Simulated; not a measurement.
HSi₃:
```xyz
8
Lattice="3.8730 0.0000 0.0000 -1.9365 3.3541 0.0000 0.0000 0.0000 46.0000" Properties=species:S:1:pos:R:3 pbc="T T F"
Si     0.0000     0.0000    19.4813
Si     0.0000     2.2361    20.2407
Si     0.0000     2.2361    22.6055
Si     1.9365     1.1180    23.3945
Si     1.9365     1.1180    25.7593
Si     0.0000     0.0000    26.5187
H      0.0000     0.0000    17.9764
H      0.0000     0.0000    28.0236
```
Free-standing layer in the xy plane with vacuum along z and no interaction between images.

In-plane strain on the PBE-relaxed layer, atoms relaxed; PBE in a plane-wave PAW code. Band edges on the k-mesh, from the upper vacuum level. Strained cells keep their symmetry and size, so buckling under compression is not allowed; words on stability below refer to the unstrained layer.

```json
[
 {"strain x / y (%)": "-4 / -4", "ΔE (meV/atom)": "?", "tension xx (N/m)": "?", "tension yy (N/m)": "?", "thickness (Å)": "?", "VBM (eV)": "?", "CBM (eV)": "?"},
 {"strain x / y (%)": "-2 / -2", "ΔE (meV/atom)": "?", "tension xx (N/m)": "?", "tension yy (N/m)": "?", "thickness (Å)": "?", "VBM (eV)": "?", "CBM (eV)": "?"},
 {"strain x / y (%)": "-1 / 0", "ΔE (meV/atom)": "0.8", "tension xx (N/m)": "-1.67", "tension yy (N/m)": "-0.41", "thickness (Å)": "10.07", "VBM (eV)": "-4.76", "CBM (eV)": "-3.70"},
 {"strain x / y (%)": "0 / 0", "ΔE (meV/atom)": "0.0", "tension xx (N/m)": "0.00", "tension yy (N/m)": "0.00", "thickness (Å)": "10.05", "VBM (eV)": "-4.85", "CBM (eV)": "-3.70"},
 {"strain x / y (%)": "1 / 0", "ΔE (meV/atom)": "0.8", "tension xx (N/m)": "1.61", "tension yy (N/m)": "0.39", "thickness (Å)": "10.03", "VBM (eV)": "-4.85", "CBM (eV)": "-3.81"},
 {"strain x / y (%)": "2 / 2", "ΔE (meV/atom)": "8.0", "tension xx (N/m)": "3.79", "tension yy (N/m)": "3.79", "thickness (Å)": "9.97", "VBM (eV)": "-5.00", "CBM (eV)": "-3.84"},
 {"strain x / y (%)": "4 / 4", "ΔE (meV/atom)": "30.7", "tension xx (N/m)": "6.99", "tension yy (N/m)": "6.99", "thickness (Å)": "9.91", "VBM (eV)": "-5.11", "CBM (eV)": "-3.96"}
]
```

Problem. Some entries are withheld; supply them.

Solution. 
- -4 / -4, ΔE (meV/atom): 35.4
- -4 / -4, tension xx (N/m): -9.38
- -4 / -4, tension yy (N/m): -9.38
- -4 / -4, thickness (Å): 10.23
- -4 / -4, VBM (eV): -4.41
- -4 / -4, CBM (eV): -3.45
- -2 / -2, ΔE (meV/atom): 8.6
- -2 / -2, tension xx (N/m): -4.39
- -2 / -2, tension yy (N/m): -4.39
- -2 / -2, thickness (Å): 10.13
- -2 / -2, VBM (eV): -4.65
- -2 / -2, CBM (eV): -3.56

Space group P-3m1 (diamond (111) sheet of 3 bilayers). The layer was typed in or built on a layer type; whether it exists free-standing was not checked. The PBE relaxation kept the symmetry of its start; whether a distortion lowers the energy is not shown.

Potentials: the later of the program's two PAW sets.

Edges and masses are those of Kohn–Sham bands, whose gap is no quasiparticle gap.
